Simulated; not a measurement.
ScTaPb$_{2}$O$_{6}$:
```xyz
10
Lattice="0.0000 4.0658 4.0658 4.0658 0.0000 4.0658 4.0658 4.0658 0.0000" Properties=species:S:1:pos:R:3 pbc="T T T"
Sc     0.0000     0.0000     0.0000
Ta     4.0658     4.0658     4.0658
Pb     2.0329     2.0329     2.0329
Pb     6.0987     6.0987     6.0987
O      4.0658     4.0658     2.0838
O      4.0658     4.0658     6.0479
O      2.0838     4.0658     4.0658
O      6.0479     4.0658     4.0658
O      4.0658     2.0838     4.0658
O      4.0658     6.0479     4.0658
```

Relaxed with r²SCAN.

### Question
Give charges and volumes of the independent atoms from Bader basins, plane-wave PAW r²SCAN.

### Answer


```json
[
 {"atom": "Sc1", "Bader charge (e)": "+2.12", "Bader volume (Å³)": "8.0"},
 {"atom": "Ta2", "Bader charge (e)": "+3.01", "Bader volume (Å³)": "8.7"},
 {"atom": "Pb3", "Bader charge (e)": "+1.43", "Bader volume (Å³)": "20.1"},
 {"atom": "O5", "Bader charge (e)": "-1.33", "Bader volume (Å³)": "12.9"}
]
```

Space group Fm-3m. The workflow started from a Materials Project entry (that database holds measured and hypothetical structures alike); the Crystallography Open Database copy checked does not list it. Its standing as an ambient phase is unchecked. The r²SCAN relaxation kept the symmetry of its start; whether a distortion lowers the energy is not shown. No spin polarisation was allowed. Scalar-relativistic: spin–orbit coupling is off unless named, which matters more the heavier the elements.

Potentials: the later of the program's two PAW sets.
